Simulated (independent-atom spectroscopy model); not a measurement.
Model calculation of the refractive index n = 1 − δ + i β from Henke atomic scattering factors, independent atoms; the tables cover 30 eV to 30 keV.

The intended calculation: Na₂ThP₂O₈, density 4.856 g/cm³, photon energy 8047.8 eV.

Question: This was typed. What does the program do?

```yaml
formula: Na2ThP2O8
density: 4.856   # g/cm3
photon_energy: 8.0478   # eV
```

Answer: It refuses the input: photon energy outside the tables. The energy was typed in keV where eV is read. The sound input gives δ = 1.357e-05 and β = 9.683e-07.
